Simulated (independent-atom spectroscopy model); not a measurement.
## Ion backscattering of Ti₂GaC

Material: Ti₂GaC, density 5.415 g/cm³ (from a DFT-relaxed cell). Simulated ion backscattering from a thin film (Rutherford cross sections with L'Ecuyer screening, mean atomic weights, no energy loss or resonances); ideal resolution, and atoms about as light as the ion give no peak.

Conditions: 2 MeV ⁴He ions, scattering angle 150°.

```tsv
energy (keV)	assignment	relative intensity	kinematic factor	cross section (b/sr)
547	C	3.1	0.2736	0.0436
1463	Ti	100.0	0.7314	0.709
1614	Ga	99.7	0.8069	1.42
```

Task: How do the shares of the listed intensity compare with the atomic fractions?

Result: Ti: 49.3 % of the intensity, 50.0 % of the atoms; Ga: 49.2 % of the intensity, 25.0 % of the atoms; C: 1.5 % of the intensity, 25.0 % of the atoms. The Rutherford cross section grows roughly as Z².
